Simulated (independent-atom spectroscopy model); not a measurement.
Calculated: angle-resolved photoelectron peak ratio of a uniform film on a substrate, with effective attenuation lengths from TPP-2M inelastic mean free paths (nominal band gaps) corrected for elastic scattering by the single-scattering albedo, Dirac-Hartree-Slater cross sections, magic-angle geometry in the dipole approximation. Angles are from the surface normal. Film W (17.49 g/cm³) on SiC (3.21 g/cm³), photon energy 1486.7 eV, peaks W 4d5/2 (film) and C 1s (substrate).

Attenuation lengths: 1.35 nm for the film peak in the film, 1.31 nm for the substrate peak in the film and 2.32 nm in the substrate.

Question: The model is R = R∞·[1 − exp(−d/(L_f cos θ))]/exp(−d/(L_s cos θ)), with L_f and L_s the lengths of the film and substrate peaks in the film, and R∞ = 6.717 the ratio of the two bulk signals. How thick is the film?

```
emission angle (°)  film/substrate ratio
                 0                  2.83
                10                  2.88
                20                  3.05
                30                  3.36
                40                  3.92
                45                  4.33
                50                  4.90
                55                  5.71
```

Answer: d = 0.47 nm. At normal emission 1 − exp(−d/L_f) = 0.294 and exp(−d/L_s) = 0.699, which gives R ≈ 2.83.
